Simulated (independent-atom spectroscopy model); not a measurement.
Computed as the mass-weighted sum of elemental attenuation coefficients from the Elam tables. Densities come from database cells, mostly DFT-relaxed, and some compounds are hypothetical. Photon energy 8.048 keV.

Q: Which material comes closest to a target of 0.0029 for narrow-beam half-value layer (mm)?
A. In₂AgSe₄ (5.208 g/cm³)
B. Cs₂NaErF₆ (4.927 g/cm³)
C. Na₃BeAlSi₂O₈ (2.588 g/cm³)
D. LiIn (5.176 g/cm³)
E. Nd₁₁In₉Ni₄ (7.667 g/cm³)

A: E. The values are Nd₁₁In₉Ni₄ 0.00289; LiIn 0.00604; Cs₂NaErF₆ 0.00739; In₂AgSe₄ 0.00851; Na₃BeAlSi₂O₈ 0.0919.
